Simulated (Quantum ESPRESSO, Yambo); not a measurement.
## MgWO4: DFT and GW levels

```cif
data_Mg2O8W2
_chemical_formula_sum 'O8 Mg2 W2'
_space_group_name_H-M_alt 'P 1'
_space_group_IT_number 1
_cell_length_a 4.68506
_cell_length_b 5.68974
_cell_length_c 4.93856
_cell_angle_alpha 90.000
_cell_angle_beta 90.549
_cell_angle_gamma 90.000
loop_
_space_group_symop_operation_xyz
  'x, y, z'
loop_
_atom_site_label
_atom_site_type_symbol
_atom_site_fract_x
_atom_site_fract_y
_atom_site_fract_z
_atom_site_occupancy
O1 O 0.25793 0.37733 0.90049 1
O2 O 0.74207 0.62267 0.09951 1
O3 O 0.74207 0.37733 0.59951 1
O4 O 0.25793 0.62267 0.40049 1
O5 O 0.21637 0.89211 0.93483 1
O6 O 0.78363 0.10789 0.06517 1
O7 O 0.78363 0.89211 0.56517 1
O8 O 0.21637 0.10789 0.43483 1
Mg1 Mg 0.50000 0.33070 0.25000 1
Mg2 Mg 0.50000 0.66930 0.75000 1
W1 W 0.00000 0.81885 0.25000 1
W2 W 0.00000 0.18115 0.75000 1
```

The geometry is that of Materials Project entry mp-18875, symmetrised and not relaxed again.

Starting point: PBEsol (Quantum ESPRESSO, PseudoDojo norm-conserving, 84 Ry, scalar-relativistic). G0W0 in Yambo: 4×2×2 Γ-centred k mesh, bands 5 to 214 and a 7 Ry block in the screening, 214 bands in G with the Bruneval-Gonze terminator, plasmon pole fitted at 27.2 eV.

```
Property                                                                  Result
-----------------------------------------------------------------------  -------
PBEsol gap along the band path                                           3.33 eV
PBEsol gap between the mesh's edge points ((-0.5, 0, 0) → (0, -0.5, 0))  3.33 eV
G0W0 gap between the same points                                         5.38 eV
PBEsol smallest direct gap on the mesh (at (0, -0.5, 0))                 3.42 eV
G0W0 direct gap at that point                                            5.42 eV
```

```json
[
 {"k point": "Γ", "band": "VB", "E PBEsol (eV)": "-0.06", "E QP (eV)": "-0.66", "shift (eV)": "-0.60", "Z": "0.78"},
 {"k point": "Γ", "band": "CB", "E PBEsol (eV)": "3.56", "E QP (eV)": "5.01", "shift (eV)": "1.45", "Z": "0.82"},
 {"k point": "(0, -0.5, 0)", "band": "VB", "E PBEsol (eV)": "-0.09", "E QP (eV)": "-0.64", "shift (eV)": "-0.55", "Z": "0.78"},
 {"k point": "(0, -0.5, 0)", "band": "CB", "E PBEsol (eV)": "3.33", "E QP (eV)": "4.78", "shift (eV)": "1.45", "Z": "0.82"},
 {"k point": "(0, -0.5, -0.5)", "band": "VB", "E PBEsol (eV)": "-0.44", "E QP (eV)": "-1.04", "shift (eV)": "-0.60", "Z": "0.78"},
 {"k point": "(0, -0.5, -0.5)", "band": "CB", "E PBEsol (eV)": "3.77", "E QP (eV)": "5.23", "shift (eV)": "1.46", "Z": "0.82"},
 {"k point": "(-0.5, 0, 0)", "band": "VB", "E PBEsol (eV)": "0.00", "E QP (eV)": "-0.60", "shift (eV)": "-0.60", "Z": "0.78"},
 {"k point": "(-0.5, 0, 0)", "band": "CB", "E PBEsol (eV)": "3.74", "E QP (eV)": "5.23", "shift (eV)": "1.49", "Z": "0.82"},
 {"k point": "(-0.5, 0, -0.5)", "band": "VB", "E PBEsol (eV)": "-0.20", "E QP (eV)": "-0.79", "shift (eV)": "-0.59", "Z": "0.78"},
 {"k point": "(-0.5, 0, -0.5)", "band": "CB", "E PBEsol (eV)": "3.84", "E QP (eV)": "5.31", "shift (eV)": "1.47", "Z": "0.82"},
 {"k point": "(-0.5, -0.5, 0)", "band": "VB", "E PBEsol (eV)": "-0.13", "E QP (eV)": "-0.74", "shift (eV)": "-0.61", "Z": "0.78"},
 {"k point": "(-0.5, -0.5, 0)", "band": "CB", "E PBEsol (eV)": "3.54", "E QP (eV)": "5.03", "shift (eV)": "1.49", "Z": "0.82"},
 {"k point": "(-0.5, -0.5, -0.5)", "band": "VB", "E PBEsol (eV)": "-0.35", "E QP (eV)": "-0.95", "shift (eV)": "-0.60", "Z": "0.78"},
 {"k point": "(-0.5, -0.5, -0.5)", "band": "CB", "E PBEsol (eV)": "3.83", "E QP (eV)": "5.30", "shift (eV)": "1.47", "Z": "0.82"}
]
```

Energies count from the PBEsol valence-band maximum.

Nearest settings tried, and what they do to the gap: 147 bands in W, 147 bands in G: +64 meV; 1 Ry block (23 vectors against 281): +1073 meV; 2×2×2 mesh: -33 meV. So the settings aren't converged at that level.

Without spin-orbit coupling, band edges of such heavy elements can be off by tenths of an eV.

The structure is a Materials Project entry; no match was found in the copy of COD used, and its stability was not checked.
